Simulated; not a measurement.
ScF$_{3}$:
```
ScF3
1.0
    4.02136     0.00000     0.00000
    0.00000     4.02136     0.00000
    0.00000     0.00000     4.02136
Sc F
1 3
Direct
  0.00000   0.00000   0.00000
  0.00000   0.00000   0.50000
  0.50000   0.00000   0.00000
  0.00000   0.50000   0.00000
```

Relaxed with PBEsol.

### Question
Give the optical modes at the zone centre with their infrared activity from DFPT, the unnamed program at the PBEsol level (PAW).

### Answer
Transverse frequencies, without the LO–TO term; a row sums one degenerate level.

```csv
ω (cm⁻¹),degeneracy,IR ((D/Å)²/amu),activity,symmetry
130,3,0.00,IR-inactive,T2u
193,3,12.80,IR,T1u
448,3,41.16,IR,T1u
```

### Question
How high does the top mode go among those that the LO–TO term moves?

### Answer
661 cm⁻¹ for q along x.

Space group Pm-3m (ReO3 type). The workflow started from a Materials Project entry (that database holds measured and hypothetical structures alike); the Crystallography Open Database files this formula in space group No. 221, but the cells were not matched. Its standing as an ambient phase is unchecked. Symmetry was held in the PBEsol relaxation; phonons on a q-mesh show no instability. The run is not spin-polarised.

Potentials: the earlier of the program's two PAW sets. The files were generated under PBE; for other functionals the program regenerates the frozen cores, and for LDA and PBEsol the local potential too.
